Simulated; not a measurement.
Pd3Au:
```cif
data_AuPd3
_chemical_formula_sum 'Pd3 Au1'
_space_group_name_H-M_alt 'Pm-3m'
_space_group_IT_number 221
_space_group_name_Hall '-P 4 2 3'
_cell_length_a 3.96117
_cell_length_b 3.96117
_cell_length_c 3.96117
_cell_angle_alpha 90.000
_cell_angle_beta 90.000
_cell_angle_gamma 90.000
loop_
_atom_site_label
_atom_site_type_symbol
_atom_site_symmetry_multiplicity
_atom_site_Wyckoff_symbol
_atom_site_fract_x
_atom_site_fract_y
_atom_site_fract_z
_atom_site_occupancy
Pd1 Pd 3 c 0.00000 0.50000 0.50000 1
Au1 Au 1 a 0.00000 0.00000 0.00000 1
```

Relaxed with r²SCAN.

Q: Which orbitals make up the states near the Fermi level in plane-wave PAW r²SCAN?

A: Within 0.5 eV of the Fermi level: Pd 4d 81 %, Au 5d 11 %, outside the projected shells 5 %. Projections are on Löwdin-orthogonalised atomic valence shells; empty p or d shells of many metals are not among them.

Q: Tabulate the density of states.

A: States/eV per cell of 4 atoms, in 0.25 eV bins, energy from the Fermi level.

```
E (eV)  total  Pd 4d  Au 5d  Au 6s
------  -----  -----  -----  -----
-7.85    0.00   0.00   0.00   0.00
-7.60    0.11   0.00   0.00   0.10
-7.35    0.20   0.00   0.00   0.18
-7.10    0.28   0.01   0.00   0.24
-6.85    0.35   0.01   0.01   0.30
-6.60    0.45   0.02   0.02   0.36
-6.35    0.58   0.05   0.04   0.43
-6.10    0.82   0.11   0.08   0.55
-5.85    1.96   0.63   0.39   0.82
-5.60    3.78   1.55   1.26   0.83
-5.35    5.25   2.26   2.53   0.34
-5.10    8.89   3.62   4.83   0.18
-4.85    8.35   3.41   4.41   0.14
-4.60    7.39   3.24   3.85   0.11
-4.35    6.47   2.64   3.55   0.09
-4.10    4.34   2.14   1.96   0.07
-3.85    4.44   1.95   2.22   0.11
-3.60    5.41   4.20   1.02   0.09
-3.35    5.52   4.48   0.80   0.09
-3.10    6.78   5.35   1.07   0.12
-2.85   10.89   8.73   1.76   0.10
-2.60    8.60   7.13   1.09   0.07
-2.35    6.74   5.74   0.64   0.06
-2.10    8.72   7.11   1.17   0.08
-1.85    6.72   5.45   0.94   0.05
-1.60    5.84   4.87   0.67   0.03
-1.35    7.58   6.58   0.62   0.05
-1.10    6.62   5.75   0.51   0.06
-0.85    7.27   6.30   0.67   0.07
-0.60    8.25   6.92   1.06   0.09
-0.35    9.85   7.95   1.55   0.10
-0.10    6.07   5.24   0.48   0.12
0.15     3.28   2.75   0.09   0.13
0.40     1.15   0.61   0.06   0.13
0.65     0.97   0.37   0.06   0.13
0.90     0.96   0.30   0.05   0.12
1.15     1.00   0.26   0.05   0.11
1.40     1.00   0.22   0.04   0.08
1.65     1.16   0.22   0.05   0.09
1.90     0.91   0.15   0.04   0.07
2.15     0.77   0.10   0.02   0.04
2.40     0.94   0.12   0.02   0.04
2.65     1.00   0.12   0.02   0.04
2.90     0.95   0.10   0.02   0.03
3.15     0.96   0.09   0.01   0.03
3.40     1.04   0.08   0.01   0.02
3.65     1.06   0.07   0.01   0.02
3.90     0.96   0.06   0.01   0.02
4.15     0.93   0.05   0.01   0.02
4.40     0.93   0.04   0.01   0.02
4.65     0.88   0.04   0.01   0.01
```

The workflow started from a Materials Project entry (that database holds measured and hypothetical structures alike); the Crystallography Open Database copy checked does not list it. With Pd and Au taken as one species the cell has the higher symmetry Fm-3m, so it may be an ordered model of a mixed-site phase. Whether it is the stable phase at ambient conditions was not checked. The r²SCAN relaxation kept the symmetry of its start; its stability against distortions is not shown here. The run is not spin-polarised. Spin–orbit coupling is left out wherever it is not named.

Potentials: the later of the program's two PAW sets.
